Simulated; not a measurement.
According to DFT-PBEsol with PAW potentials, Cs in the fcc (Cu type) structure (Fm-3m) relaxes to a = 7.569 Å. Cs has 12 nearest neighbours from 5.35 Å (cuboctahedral).

Electronic character: metallic (no gap). Gap from PBEsol with spin–orbit coupling: none (metallic).

The bulk modulus is 2.1 GPa. The relaxed-ion elastic constants in GPa are C11 = 2.4, C12 = 1.9, C44 = 1.6. The elastic constants imply a Debye temperature near 42.7 K.

The first step of the workflow began from a Materials Project structure, measured or hypothetical; the Crystallography Open Database files this formula in space group No. 225, but the cells were not matched. It is not the phase usual at ambient conditions (space group No. 229). The PBEsol relaxation kept the symmetry of its start; its stability against distortions is not shown here. As this level gives no gap, shear constants depend on the k-mesh and smearing (Fermi–Dirac, 0.1 eV here). Scalar-relativistic: spin–orbit coupling is off unless named, which matters more the heavier the elements.

Potentials: the earlier of the program's two PAW sets. The files were generated under PBE; for other functionals the program regenerates the frozen cores, and for LDA and PBEsol the local potential too.
